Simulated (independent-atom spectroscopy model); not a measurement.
# Microprobe k-ratios of Ti₂AlC

Material: Ti₂AlC, density 4.04 g/cm³ (from a DFT-relaxed cell). k-ratios are calculated against notional pure-element standards by Monte Carlo with 8000 tracks; absorption is included, secondary fluorescence is not, and H to Be give no line. Absorption of lines under 1 keV comes from tables that are poor there, so their k-ratios are uncertain by tens of per cent; lines near an edge of the matrix are ill-defined too.

Input settings:

```yaml
task: "epma"
elements: ["Ti", "Al", "C"]
counts: [2, 1, 1]
density: 4.04   # g/cm^3
beam_energy: 10.0   # keV
take_off_angle: 40   # deg
```

Beam 10 keV at normal incidence, take-off angle 40°.

| line | mass share (%) | k-ratio | k / mass fraction | escaping fraction | mean depth (nm) |
| --- | --- | --- | --- | --- | --- |
| Ti Kα | 71.1 | 0.672 | 0.95 | 0.99 | 160 |
| Al Kα | 20.0 | 0.180 | 0.90 | 0.80 | 220 |
| C Kα | 8.9 | 0.0485 | 0.54 | 0.28 | 250 |

Run: 0.41 s of CPU time on 1 thread of Intel(R) Xeon(R) Processor @ 2.60GHz (shared host), peak memory 0.87 GiB. The time includes the standards where they had not yet been cached.
